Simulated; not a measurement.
A run. Input:

Input:
```yaml
crystal:
  lattice:
    - [1.5836807548, 0.9143385101, 5.1506238033]
    - [-1.5836807548, 0.9143385101, 5.1506238033]
    - [0.0, -1.8286770202, 5.1506238033]
  atoms:
    - { symbol: Zn, position: [0.0, 0.0, 0.0] }
    - { symbol: Sn, position: [0.5, 0.5, 0.5] }
    - { symbol: N, position: [0.7535707577, 0.7535707577, 0.7535707577] }
    - { symbol: N, position: [0.2464292423, 0.2464292423, 0.2464292423] }
kpoints:
  mp_grid: { grid: [10, 10, 10] }
hamiltonian:
  xc: r2scan
  pseudopotentials: { paw: { folder: ./paw }, kind: paw }
scf:
  occupations: { method: gaussian, width: 0.01 }
relax:
  f_tol: 0.002
  max_steps: 60
  cell: { stress_tol: 0.03 }
output: { eigenvalues: true }
```

Output (shortened):

```
basis.fft_grid_basis auto: the FFT boxes are laid along the combinations [[1, 0, -1], [0, 1, -1], [0, 0, 1]] of the cell's own vectors, 3.167, 3.167 and 5.466 …
Pseudopotential: Zn, paw, valence charge 12
Pseudopotential: Sn, paw, valence charge 14
Pseudopotential: N, paw, valence charge 5
Functional definition: r2SCAN
Crystal: 4 atoms, lattice volume = 44.749 Å³
Basis set: ecut = 500 eV, 1105 PW (Γ), FFT grids on a1−a3, a2−a3, a3, exchange–correlation on 96×96×160 points (64 copies of the dense FFT grid, shifted against one another)
Bands: 22, of which v1, the nominal top of the filled ones, is band 18 counted from 1 (17 counted from 0)
Symmetry: 12 space group operations
Space group: R-3m (ITA 166), of the structure as read, at distance tolerance 3.6e-5 Å
k-points: 116 of 1000
SCF iter   1: F=—  HF=-10133.883356 eV  |F-HF|=—  |Δ(HF+E_count)|=         —  Δρ=9.66e-2  dr2=3.83e0  dr2_τ=4.29e-1  ethr=3.10e-3  ⟨swp⟩=6.1  Hψ=13066  notcnv=0
preconditioner: auto → none
SCF iter   2: F=—  HF=-10133.432443 eV  |F-HF|=—  |Δ(HF+E_count)|=   4.51e-1  Δρ=4.49e-2  dr2=5.26e-1  dr2_τ=1.50e-1  ethr=3.10e-3  ⟨swp⟩=3.0  Hψ=5872  notcnv=0
SCF iter   3: F=—  HF=-10133.361385 eV  |F-HF|=—  |Δ(HF+E_count)|=   7.11e-2  Δρ=1.92e-2  dr2=9.16e-2  dr2_τ=4.19e-3  ethr=1.46e-3  ⟨swp⟩=2.7  Hψ=4820  notcnv=0
SCF iter   4: F=—  HF=-10133.374480 eV  |F-HF|=—  |Δ(HF+E_count)|=   1.31e-2  Δρ=5.17e-3  dr2=1.87e-2  dr2_τ=3.52e-4  ethr=2.55e-4  ⟨swp⟩=2.5  Hψ=4394  notcnv=0
SCF iter   5: F=—  HF=-10133.370608 eV  |F-HF|=—  |Δ(HF+E_count)|=   3.87e-3  Δρ=1.20e-3  dr2=4.54e-4  dr2_τ=4.27e-5  ethr=5.18e-5  ⟨swp⟩=2.9  Hψ=4358  notcnv=0  defer=1
SCF iter   6: F=—  HF=-10133.370594 eV  |F-HF|=—  |Δ(HF+E_count)|=   1.43e-5  Δρ=5.91e-4  dr2=8.66e-5  dr2_τ=2.68e-6  ethr=1.26e-6  ⟨swp⟩=2.0  Hψ=4522  notcnv=0
SCF iter   7: F=—  HF=-10133.370582 eV  |F-HF|=—  |Δ(HF+E_count)|=   1.16e-5  Δρ=1.47e-4  dr2=8.39e-6  dr2_τ=2.67e-7  ethr=2.41e-7  ⟨swp⟩=2.0  Hψ=3836  notcnv=0
SCF iter   8: F=-10133.370583 eV  HF=-10133.370583 eV  |F-HF|=2.16e-8  |Δ(HF+E_count)|=   3.20e-7  Δρ=2.11e-5  dr2=8.65e-8  dr2_τ=4.22e-9  ethr=2.78e-10  ⟨swp⟩=5.0  Hψ=14403  notcnv=0
SCF 1 converged in 8 iterations: F = -10133.370583 eV  dr2 = 8.65e-8
relax step   1: F+E_penalty+E_count = -10133.37058253 eV  Δ(F+E_penalty+E_count) = +0.000e0 eV  max|allowed force component| = 2.343e-3 eV/Å  Δτ_max = 0.0000 Å  P = +0.010 GPa  Ω = 44.749 Å³  (8 SCF iters, dr2 threshold 1.00e-7 eV, accepted)
Crystal: 4 atoms, lattice volume = 44.751 Å³
iter 1 solved again at ethr=1.44e-9 eV; its pass at ethr=3.10e-3 eV (dr2=5.18e-7 eV) is discarded
SCF iter   1: F=—  HF=-10133.370581 eV  |F-HF|=—  |Δ(HF+E_count)|=         —  Δρ=4.05e-5  dr2=5.28e-7  dr2_τ=9.97e-7  ethr=1.44e-9  ⟨swp⟩=2.5  Hψ=14622  notcnv=0
preconditioner: auto → none
SCF iter   2: F=—  HF=-10133.370582 eV  |F-HF|=—  |Δ(HF+E_count)|=   4.42e-7  Δρ=1.93e-5  dr2=9.72e-8  dr2_τ=5.57e-9  ethr=1.44e-9  ⟨swp⟩=2.0  Hψ=4057  notcnv=0
SCF iter   3: F=—  HF=-10133.370582 eV  |F-HF|=—  |Δ(HF+E_count)|=   1.37e-8  Δρ=7.16e-6  dr2=2.16e-8  dr2_τ=9.63e-10  ethr=2.70e-10  ⟨swp⟩=2.5  Hψ=3772  notcnv=0
SCF iter   4: F=—  HF=-10133.370582 eV  |F-HF|=—  |Δ(HF+E_count)|=   3.01e-9  Δρ=2.93e-6  dr2=2.16e-9  dr2_τ=9.24e-11  ethr=6.01e-11  ⟨swp⟩=2.0  Hψ=3811  notcnv=0
SCF iter   5: F=-10133.370582 eV  HF=-10133.370582 eV  |F-HF|=7.82e-11  |Δ(HF+E_count)|=  4.95e-10  Δρ=8.32e-7  dr2=1.22e-10  dr2_τ=8.16e-12  ethr=1.00e-12  ⟨swp⟩=3.6  Hψ=11034  notcnv=0
SCF 2 converged in 5 iterations: F = -10133.370582 eV  dr2 = 1.22e-10
relax step   2: F+E_penalty+E_count = -10133.37058152 eV  Δ(F+E_penalty+E_count) = +1.008e-6 eV  max|allowed force component| = 9.653e-4 eV/Å  Δτ_max = 0.0001 Å  P = -0.005 GPa  Ω = 44.751 Å³  energy of the carried Pulay correction = -8.347e-7 eV  (5 SCF …
Crystal: 4 atoms, lattice volume = 44.750 Å³
iter 1 solved again at ethr=2.30e-10 eV; its pass at ethr=3.10e-3 eV (dr2=8.28e-8 eV) is discarded
SCF iter   1: F=—  HF=-10133.370583 eV  |F-HF|=—  |Δ(HF+E_count)|=         —  Δρ=1.96e-5  dr2=9.25e-8  dr2_τ=1.28e-7  ethr=2.30e-10  ⟨swp⟩=3.2  Hψ=15401  notcnv=0
preconditioner: auto → none
SCF iter   2: F=—  HF=-10133.370583 eV  |F-HF|=—  |Δ(HF+E_count)|=   1.21e-7  Δρ=9.05e-6  dr2=2.05e-8  dr2_τ=4.08e-10  ethr=2.30e-10  ⟨swp⟩=2.0  Hψ=4058  notcnv=0
SCF iter   3: F=—  HF=-10133.370583 eV  |F-HF|=—  |Δ(HF+E_count)|=   2.62e-9  Δρ=1.66e-6  dr2=3.67e-9  dr2_τ=1.13e-10  ethr=5.70e-11  ⟨swp⟩=2.0  Hψ=4060  notcnv=0
SCF iter   4: F=—  HF=-10133.370583 eV  |F-HF|=—  |Δ(HF+E_count)|=   1.01e-9  Δρ=6.51e-7  dr2=1.12e-10  dr2_τ=8.32e-12  ethr=1.02e-11  ⟨swp⟩=2.0  Hψ=3694  notcnv=0
SCF iter   5: F=—  HF=-10133.370583 eV  |F-HF|=—  |Δ(HF+E_count)|=  7.28e-12  Δρ=3.44e-7  dr2=1.84e-11  dr2_τ=1.33e-12  ethr=1.00e-12  ⟨swp⟩=6.6  Hψ=12500  notcnv=0
SCF iter   6: F=-10133.370583 eV  HF=-10133.370583 eV  |F-HF|=3.64e-12  |Δ(HF+E_count)|=  1.46e-11  Δρ=1.43e-7  dr2=4.42e-12  dr2_τ=2.21e-13  ethr=1.00e-12  ⟨swp⟩=6.0  Hψ=11987  notcnv=0
SCF 3 converged in 6 iterations: F = -10133.370583 eV  dr2 = 4.42e-12
relax step   3: F+E_penalty+E_count = -10133.37058298 eV  Δ(F+E_penalty+E_count) = -4.500e-7 eV  max|allowed force component| = 3.469e-4 eV/Å  Δτ_max = 0.0001 Å  P = +0.001 GPa  Ω = 44.750 Å³  energy of the carried Pulay correction = -3.638e-7 eV  (6 SCF iters, accepted)
Crystal: 4 atoms, lattice volume = 44.750 Å³
iter 1 solved again at ethr=4.76e-7 eV; its pass at ethr=3.10e-3 eV (dr2=1.71e-4 eV) is discarded
SCF iter   1: F=—  HF=-10133.370582 eV  |F-HF|=—  |Δ(HF+E_count)|=         —  Δρ=3.30e-6  dr2=4.78e-9  dr2_τ=3.99e-10  ethr=4.76e-7  ⟨swp⟩=3.2  Hψ=20098  notcnv=0
preconditioner: auto → none
SCF iter   2: F=—  HF=-10133.370583 eV  |F-HF|=—  |Δ(HF+E_count)|=   7.95e-7  Δρ=4.22e-6  dr2=8.44e-9  dr2_τ=1.02e-9  ethr=1.33e-11  ⟨swp⟩=3.7  Hψ=7182  notcnv=0
SCF iter   3: F=—  HF=-10133.370583 eV  |F-HF|=—  |Δ(HF+E_count)|=   2.20e-9  Δρ=1.67e-6  dr2=1.26e-9  dr2_τ=1.07e-10  ethr=1.33e-11  ⟨swp⟩=2.2  Hψ=3529  notcnv=0
SCF iter   4: F=—  HF=-10133.370583 eV  |F-HF|=—  |Δ(HF+E_count)|=  2.51e-10  Δρ=1.07e-6  dr2=5.07e-10  dr2_τ=3.97e-11  ethr=3.51e-12  ⟨swp⟩=1.0  Hψ=2552  notcnv=0
SCF iter   5: F=—  HF=-10133.370583 eV  |F-HF|=—  |Δ(HF+E_count)|=  7.64e-11  Δρ=7.75e-7  dr2=2.60e-10  dr2_τ=2.14e-11  ethr=1.41e-12  ⟨swp⟩=1.0  Hψ=2552  notcnv=0
SCF iter   6: F=—  HF=-10133.370583 eV  |F-HF|=—  |Δ(HF+E_count)|=  6.55e-11  Δρ=2.61e-7  dr2=2.96e-11  dr2_τ=2.29e-12  ethr=1.00e-12  ⟨swp⟩=2.3  Hψ=3189  notcnv=0
SCF iter   7: F=-10133.370583 eV  HF=-10133.370583 eV  |F-HF|=9.09e-12  |Δ(HF+E_count)|=  3.64e-12  Δρ=1.16e-7  dr2=5.65e-12  dr2_τ=4.83e-13  ethr=1.00e-12  ⟨swp⟩=6.0  Hψ=11478  notcnv=0
SCF 4 converged in 7 iterations: F = -10133.370583 eV  dr2 = 5.65e-12
relax step   4: F+E_penalty+E_count = -10133.37058296 eV  Δ(F+E_penalty+E_count) = +1.670e-8 eV  max|allowed force component| = 3.477e-4 eV/Å  Δτ_max = 0.0000 Å  P = +0.001 GPa  Ω = 44.750 Å³  stress off target by 3.57e-3 GPa  SCF on the basis re-selected at …
basis re-selected at this cell: Δ(F+E_penalty+E_count) = +1.670e-8 eV, ΔP = +0.000 GPa vs the last step
the relaxation is at rest under the 12 symmetry operations that the run kept from its start: a minimum is not shown …
SCF converged after 7 iterations
Free energy (F): -10133.370583 eV
Harris-Foulkes:  -10133.370583 eV  (|F-HF|=9.09e-12)
Internal energy: -10133.370583 eV  (E = F + TS)
E sigma→0 (E₀):  -10133.370583 eV
Fermi energy:    13.347337 eV
--- Per-component energies (eV) ---
  E_band       = 84.001740
  E_kinetic    = 571.488348
  E_local      = -2677.656941  (includes V_loc(G=0)·N_el)
  E_nonlocal   = 1046.374400
  E_hartree    = 1124.021877
  E_xc         = -301.895855
  E_vxc        = -300.454666  (∫ρ·V_xc dr)
  E_paw        = -6576.443285  (= ΣΔE_a)
  E_vpaw       = -820.511864  (= ΣTr[D̂ρ^β])
  E_aug_tail   = 0.000168  (compensation charges beyond the density's cutoff)
  E_vtau       = 16.718573  (kinetic-family band-sum trace: ∫τ·v_τ [+ j·A + Jᵃ·Aᵃ] dr)
  E_ewald      = -3319.752869
  E_core_change = 0.493575  (= ΣΔE_core)
  E_smearing   =  0.000000  (= −TS)
  E_closure    = 0.000000  (closes the sum)
  Σ components = -10133.370583   (vs F -10133.370583, Δ=0.00e0)
  [band-id]    e_kinetic+e_local+e_nonlocal+2·e_hartree+e_vxc+e_vpaw+e_augmentation_tail+e_vtau = 84.001772   (vs E_band 84.001740, Δ=3.23e-5)
--- Forces (eV/Å), atoms counted from 1 ---
  atom   1  Zn     0.00000000     0.00000000     0.00000000
  atom   2  Sn     0.00000000     0.00000000     0.00000000
  atom   3  N      0.00000000     0.00000000    -0.00034768
  atom   4  N      0.00000000     0.00000000     0.00034768
  max |Σ_I F_I| component: 1.08e-19 eV/Å
--- Stress (GPa, compression-positive) ---
       -0.000518       0.000000       0.000000
        0.000000      -0.000518       0.000000
        0.000000       0.000000       0.003570
  P = ⅓ Tr σ = 0.0008 GPa (0.008 kbar)
--- Band table (eV; the first three rows and the last of 116) ---
  k-point 0: bands = ["-8.9538", "-8.9538", "-8.9444", "-8.7538", "-8.7538", "-4.6642", "-1.9523", "4.9407", "6.5993", "6.5993", "6.9169", "6.9169", "7.2036", "11.7216", "11.7216", "11.9119", "12.5633", "12.5633", "13.9412", "16.7840", "21.7299", "21.7610"]
  k-point 1: bands = ["-8.9802", "-8.9277", "-8.9224", "-8.7829", "-8.7583", "-4.5093", "-1.8235", "5.0930", "6.5647", "6.6173", "6.8934", "6.9073", "7.2215", "10.7598", "11.5360", "11.6261", "12.0847", "12.4007", "14.9831", "17.5257", "20.1677", "22.1279"]
  k-point 2: bands = ["-9.0631", "-8.8750", "-8.8622", "-8.8327", "-8.7664", "-4.0508", "-1.4923", "5.4413", "6.5264", "6.6331", "6.8062", "6.9149", "7.3207", "9.2894", "9.9821", "11.3466", "12.0010", "12.0541", "16.5671", "18.0610", "19.6891", "22.6761"]
  k-point 115: bands = ["-8.9536", "-8.9536", "-8.9430", "-8.7534", "-8.7534", "-4.2180", "-2.7970", "6.3807", "6.5809", "6.5809", "6.9125", "6.9125", "7.7195", "8.8328", "12.0926", "12.0926", "12.1470", "12.1470", "16.4193", "17.1062", "21.1930", "22.9379"]
--- Relaxed structure (3 steps of the walk, 2 accepted, 1 SCFs on fresh bases) ---
  F+E_penalty+E_count = -10133.37058296 eV   max|allowed force component| = 3.477e-4 eV/Å   (the final SCF, on the basis selected at the relaxed cell)
  cell:  # Å, volume = 44.7500 Å³
    - [1.5837631950585105, 0.9143861069996522, 5.150178470797933]
    - [-1.5837631950585105, 0.9143861069996522, 5.150178470797933]
    - [0.0, -1.828772213999305, 5.150178470797933]
  atoms:
    - { symbol: Zn, position: [0.0, 0.0, 0.0] }
    - { symbol: Sn, position: [0.4999999999999999, 0.4999999999999999, 0.49999999999999994] }
    - { symbol: N, position: [0.7535626025768503, 0.7535626025768503, 0.7535626025768503] }
    - { symbol: N, position: [0.24643739742314952, 0.24643739742314952, 0.24643739742314955] }
```

Cost: roughly 60 core-seconds on shared cores.

The start of the workflow was typed in or built on a structure type; neither database checked (COD, Materials Project) lists it. Whether it is the stable phase at ambient conditions was not checked. Symmetry was held in the r²SCAN relaxation; its stability against distortions is not shown here. Its formation energy is positive at this level, so the cell may be metastable or incomplete. Scalar-relativistic: spin–orbit coupling is off unless named, which matters more the heavier the elements.

Potentials: the earlier of the program's two PAW sets. The files were generated under PBE; for other functionals the program regenerates the frozen cores, and for LDA and PBEsol the local potential too.

The program is a plane-wave DFT code.
